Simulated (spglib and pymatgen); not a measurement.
A powder of MgSe is cubic.

Simulated powder pattern, Mo Kα, λ = 0.71073 Å (kinematic, ideal powder, no thermal factors, no anomalous dispersion; the 18 strongest lines at most, above 1 %, up to 2θ = 45°):

```csv
2θ (°),I/Imax (%)
12.93,50
14.94,100
21.19,77
24.90,26
26.02,28
30.14,13
32.92,11
33.80,37
37.13,27
39.48,8.6
43.14,7.7
```

**Question.** Index the lines and give the lattice centring and cell parameters.

**Answer.** With 1/d² = (h² + k² + l²)/a², the values of sin²θ stand in the ratios 3 : 4 : 8 : 11 : 12 : 16 : 19 : 20 : 24 : 27 : 32. Centring F, a = b = c = 5.467 Å, α = β = γ = 90.00°. Lines: 12.93° (111), 14.94° (200), 21.19° (220), 24.90° (311), 26.02° (222), 30.14° (400), 32.92° (331), 33.80° (420), 37.13° (422), 39.48° (511)+(333), 43.14° (440). The structure behind the pattern has space group Fm-3m (No. 225); the lines alone need not fix it.

The structure is the DFT-relaxed one (GGA, GGA+U or r2SCAN) of Materials Project entry mp-10760. Worked out with spglib and pymatgen to 0.01 Å.
